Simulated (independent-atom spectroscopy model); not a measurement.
Calculated: angle-resolved photoelectron peak ratio of a uniform film on a substrate, with effective attenuation lengths from TPP-2M inelastic mean free paths (nominal band gaps) corrected for elastic scattering by the single-scattering albedo, Dirac-Hartree-Slater cross sections, magic-angle geometry in the dipole approximation. Angles are from the surface normal. Film Sc (2.8 g/cm³) on SiC (3.21 g/cm³), photon energy 1486.7 eV, peaks Sc 2p3/2 (film) and C 1s (substrate).

Attenuation lengths: 2.43 nm for the film peak in the film, 2.65 nm for the substrate peak in the film and 2.32 nm in the substrate.

Question: The model is R = R∞·[1 − exp(−d/(L_f cos θ))]/exp(−d/(L_s cos θ)), with L_f and L_s the lengths of the film and substrate peaks in the film, and R∞ = 3.398 the ratio of the two bulk signals. How thick is the film?

```tsv
emission angle (°)	film/substrate ratio
0	1.36
10	1.39
20	1.46
30	1.61
40	1.86
45	2.05
50	2.31
55	2.67
```

Answer: d = 0.84 nm. At normal emission 1 − exp(−d/L_f) = 0.292 and exp(−d/L_s) = 0.729, which gives R ≈ 1.36.
